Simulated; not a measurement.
Task: Write an input for a single-point calculation of ThH2 with PBEsol (scalar-relativistic), a cutoff of 420 eV (density cutoff 4 times that), a Γ-centred 6×6×6 mesh and Gaussian smearing of 0.05 eV, without spin polarisation. Forces, stress and eigenvalues are wanted. The structure:
```
Th H
1.0
     3.6661877619    0.0000000000    0.0000000000
    -1.8330938809    3.1750117369    0.0000000000
     0.0000000000    0.0000000000    3.9696090253
Th H
1 2
Direct
  0.0000000000 0.0000000000 0.0000000000
  0.3333333333 0.6666666667 0.5000000000
  0.6666666667 0.3333333333 0.5000000000
```

Result: 
```yaml
crystal:
  lattice:
    - [3.6661877619, 0.0, 0.0]
    - [-1.8330938809, 3.1750117369, 0.0]
    - [0.0, 0.0, 3.9696090253]
  atoms:
    - { symbol: Th, position: [0.0, 0.0, 0.0] }
    - { symbol: H, position: [0.3333333333, 0.6666666667, 0.5] }
    - { symbol: H, position: [0.6666666667, 0.3333333333, 0.5] }
basis:
  ecutwfc: 420
  ecutrho_ratio: 4
kpoints:
  mp_grid: { grid: [6, 6, 6] }
hamiltonian:
  xc: pbesol
scf:
  occupations: { method: gaussian, width: 0.05 }
output:
  forces: true
  stress: true
  eigenvalues: true
```

Run as written, it has 14 valence electrons, 901 plane waves at Γ, 24 symmetry operations and 28 irreducible k-points; it took 7 SCF iterations in all. 

This is a trial structure; measured cells of the compound in the Crystallography Open Database are in space group I4/mmm.

The PBEsol single point behind this (3 atoms in its input) took 0.7 s (wall time) on 4 threads (processor not recorded). The program was a development build.
